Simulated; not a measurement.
Monolayer VI2 (1T, P-3m1 in the vacuum cell, 3 atoms) under equal strain ε along x and y, atoms relaxed, DFT-r²SCAN+D4 with PAW potentials. Strained cells keep size and symmetry, so buckling is not allowed; words on stability below refer to the unstrained layer.

| ε (%) | tension xx (N/m) | gap on the k-mesh (eV) |
|---|---|---|
| -4 | ? | ? |
| -2 | -1.07 | 2.14 |
| 0 | 0.00 | 2.17 |
| 2 | 0.91 | 2.19 |
| 4 | 1.67 | 2.19 |

**Question.** Fit the shown tensions and predict the withheld one.

**Answer.** A parabola gives σ = 0.00 + 49.5ε + (-194)ε² N/m, whose slope estimates C11 + C12. At ε = -0.04 that is -2.29 N/m. The run itself gave -2.33 N/m.

**Question.** Do the same for the gap, with a straight line.

**Answer.** E_g = 2.16 + (0.85)ε eV gives 2.13 eV. The run gave 2.09 eV.

The layer was cut from a bulk entry of the Materials Project (measured or hypothetical); whether that bulk phase is the ambient one, and whether the layer has been isolated, was not checked. The r²SCAN+D4 relaxation kept the symmetry of its start; its stability against distortions is not shown here. Magnetic state: ferromagnetic, chosen from 3 collinear starts compared on coarse meshes (ties went to the first, and starts can fall back to one state), not a proven ground state. Other orbital occupations within this spin state were not tried. No Hubbard U is applied. Scalar-relativistic: spin–orbit coupling is off unless named, which matters more the heavier the elements.

Potentials: the later of the program's two PAW sets.
